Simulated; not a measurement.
Consider the following.

TaRu:
Space group P4/mmm (No. 123); a = b = 3.0562 Å, c = 3.4240 Å, α = β = γ = 90.00°

| atom | site | symmetry | x | y | z |
|---|---|---|---|---|---|
| Ta | 1d | 4/mmm | 0.5000 | 0.5000 | 0.5000 |
| Ru | 1a | 4/mmm | 0.0000 | 0.0000 | 0.0000 |

This is the PBE-relaxed structure.

Task: All from PBE in a plane-wave PAW code, unless another level is named. Predict the density of states at the Fermi level.

Result: 1.0 states/eV per atom (mean over ±0.08 eV).

Task: Give the formation energy from the elements (no fitted shifts).

Result: -0.31 eV/atom.

Task: And the gap with spin–orbit coupling?

Result: none (metallic).

The workflow started from a Materials Project entry (that database holds measured and hypothetical structures alike); the Crystallography Open Database files this formula in space group No. 123, but the cells were not matched. Whether it is the stable phase at ambient conditions was not checked. Symmetry was held in the PBE relaxation; of distortions, only those at the zone centre were tested. No spin polarisation was allowed. Axis ratios of metals converge slowly with the k-mesh, so a and c are less sure than the volume. The references are the lowest solids computed at this level, not always the standard phases. Spin–orbit coupling is left out wherever it is not named.

Potentials: the later of the program's two PAW sets.
